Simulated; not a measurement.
SnGe:
```
SnGe
1.0
    3.53233     0.00000     0.00000
    0.00000     3.53233     0.00000
    0.00000     0.00000     3.53233
Sn Ge
1 1
Direct
  0.00000   0.00000   0.00000
  0.50000   0.50000   0.50000
```

Relaxed with PBEsol. Special points in fractions of this cell's reciprocal vectors: Γ (0.000, 0.000, 0.000); X (0.000, 0.500, 0.000); M (0.500, 0.500, 0.000); R (0.500, 0.500, 0.500).

Problem. List the band energies nearest the Fermi level at these points for PBEsol with spin–orbit coupling (plane waves, PAW).

Solution. In eV from the Fermi level; about four levels below and three above (degenerate sets whole), none deeper than 8.9 eV; … stands for higher levels left out; points with the same levels are listed once.

```
k                    below                above
-  -----------------------  -------------------
Γ  -0.26 -0.26 -0.26 -0.26  4.28 4.28 4.28 4.28
X              -8.76 -8.76  2.10 2.10 2.26 2.26
M  -4.93 -4.93 -4.83 -4.83  3.30 3.30 5.17 5.17
R  -1.31 -1.31 -1.31 -1.31        18.54 18.54 …
```

Space group Pm-3m (CsCl type). The cell is a constructed one: a structure type filled with these elements; neither database checked (COD, Materials Project) lists it. Whether it is the stable phase at ambient conditions was not checked. The cell was relaxed with PBEsol under the symmetry of its start. At this level the phase is mechanically unstable.

Potentials: the earlier of the program's two PAW sets. The files were generated under PBE; for other functionals the program regenerates the frozen cores, and for LDA and PBEsol the local potential too.
